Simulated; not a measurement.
Q: Each is relaxed and computed with an electronic-structure code at the r²SCAN level (PAW). Which is the only metal?
A) TbO2, fluorite
B) RbTbS2, R-3m (Tb on 3b, S on 6c, Rb on 3a)
C) TbSb, rock salt
D) Rb2TlSbCl6, Fm-3m (Rb on 8c, Tl on 4b, Sb on 4a, Cl on 24e)

A: C, TbSb, rock salt. TbSb: metal; RbTbS2: gap 1.29 eV; TbO2: gap 1.09 eV (indirect); Rb2TlSbCl6: gap 1.68 eV (direct). Caveat: open 4f shells can settle in a state that is not the lowest. Spin orders computed, not proven ground states: TbSb, rock salt ferromagnetic; RbTbS2, R-3m (Tb on 3b, S on 6c, Rb on 3a) ferromagnetic; TbO2, fluorite antiferromagnetic. Standing as an ambient phase not checked: TbSb, rock salt; RbTbS2, R-3m (Tb on 3b, S on 6c, Rb on 3a); TbO2, fluorite; Rb2TlSbCl6, Fm-3m (Rb on 8c, Tl on 4b, Sb on 4a, Cl on 24e). All cells were relaxed under the symmetry of their starts (and spin orders); stability against distortions was not tested throughout. No Hubbard U is applied. Spin–orbit coupling is left out wherever it is not named.

Potentials: the later of the program's two PAW sets.
